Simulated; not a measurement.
MnGe2:
```xyz
6
Lattice="-2.9960 2.9960 2.4992 2.9960 -2.9960 2.4992 2.9960 2.9960 -2.4992" Properties=species:S:1:pos:R:3 pbc="T T T"
Mn     0.0000     0.0000     3.7488
Mn     0.0000     0.0000     1.2496
Ge     0.9511     3.9471     0.0000
Ge     2.0449    -0.9511     2.4992
Ge     2.0449     0.9511     0.0000
Ge     0.9511     2.0449     2.4992
```
The run started spin-polarised and ended ferromagnetic, with a total moment of -4.28 μB per cell, so ↓ is the majority spin.

Relaxed with r²SCAN. Special points in fractions of this cell's reciprocal vectors: Γ (0.000, 0.000, 0.000); X (0.000, 0.000, 0.500); M (-0.500, 0.500, 0.500); Z (0.424, 0.424, -0.424); Z0 (-0.424, 0.576, 0.424); P (0.250, 0.250, 0.250); N (0.000, 0.500, 0.000).

### Question
List the band energies nearest the Fermi level at these points for DFT-r²SCAN with PAW potentials.

### Answer
In eV from the Fermi level; about four levels below and three above (degenerate sets whole), none deeper than 8.9 eV; points with the same levels are listed once.

| k | below | above |
|---|---|---|
| Γ ↑ | -2.65 -2.64 -2.64 -2.17 -1.12 -1.01 | 0.60 0.88 2.57 2.57 |
| X ↑ | -2.35 -2.21 -1.01 -0.27 | 0.18 0.80 2.28 |
| M ↑ | -1.73 -1.07 -0.41 -0.40 | 1.06 1.32 1.49 |
| Z ↑ | -2.85 -2.85 -2.69 -0.94 -0.38 | 0.50 0.94 1.02 |
| P ↑ | -2.17 -2.17 -1.43 -1.43 | 0.02 0.02 0.38 0.38 |
| N ↑ | -1.22 -1.22 -0.82 -0.82 | 0.57 0.57 1.44 1.44 |
| Γ ↓ | -1.84 -1.26 -1.26 -1.21 | 0.16 0.16 0.39 |
| X ↓ | -2.03 -1.75 -1.37 -1.27 | 0.62 1.39 1.43 |
| M ↓ | -1.84 -1.36 -1.36 -0.01 | 0.73 1.42 2.92 2.92 |
| Z ↓ | -2.17 -1.83 -1.45 -1.45 | 0.11 0.60 0.97 |
| P ↓ | -2.06 -2.06 -1.22 -1.22 | 0.71 0.71 1.30 1.30 |
| N ↓ | -1.93 -1.93 -1.38 -1.38 | 0.18 0.18 1.97 1.97 |

Space group I4/mcm. The first step of the workflow began from a Materials Project structure, measured or hypothetical; the Crystallography Open Database copy checked does not list it. Its standing as an ambient phase is unchecked. Symmetry was held in the r²SCAN relaxation; its stability against distortions is not shown here. The final state is ferromagnetic, chosen from 3 collinear starts compared on coarse meshes (ties went to the first, and starts can fall back to one state), not a proven ground state. Other orbital occupations within this spin state were not tried. For itinerant 3d metals, meta-GGAs of the SCAN family and hybrids are commonly reported to give too large moments. Spin–orbit coupling is left out wherever it is not named.

Potentials: the later of the program's two PAW sets.
